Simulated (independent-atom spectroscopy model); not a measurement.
**Data sheet for TiSb from an independent-atom model**

Density 6.15 g/cm³ (from a cell in the Crystallography Open Database); formula mass 170 g/mol; mass fractions Ti 28.2 %, Sb 71.8 %.

**Neutron scattering length density.** Computed from tabulated neutron scattering lengths and cross sections; absorption goes as the wavelength, and magnetic scattering is left out.

Wavelength 2.36 Å.

* Scattering length density: 0.480 × 10⁻⁶ Å⁻²
* Critical q: 0.00491 Å⁻¹
* Absorption coefficient: 0.315 cm⁻¹
* Incoherent coefficient: 0.0627 cm⁻¹
* N × coherent cross section (no crystal structure): 0.118 cm⁻¹
* 1/e length, absorption and incoherent: 26.5 mm
* X-ray scattering length density at Cu Kα (rₑNΣf₁, Henke): 45.0 × 10⁻⁶ Å⁻²

**Ion backscattering.** Simulated ion backscattering from a thin film (Rutherford cross sections with L'Ecuyer screening, mean atomic weights, no energy loss or resonances); ideal resolution, and atoms about as light as the ion give no peak.

Conditions: 2 MeV ⁴He ions, scattering angle 150°.

```tsv
energy (keV)	assignment	relative intensity	kinematic factor	cross section (b/sr)
1463	Ti	18.5	0.7314	0.709
1769	Sb	100.0	0.8845	3.83
```
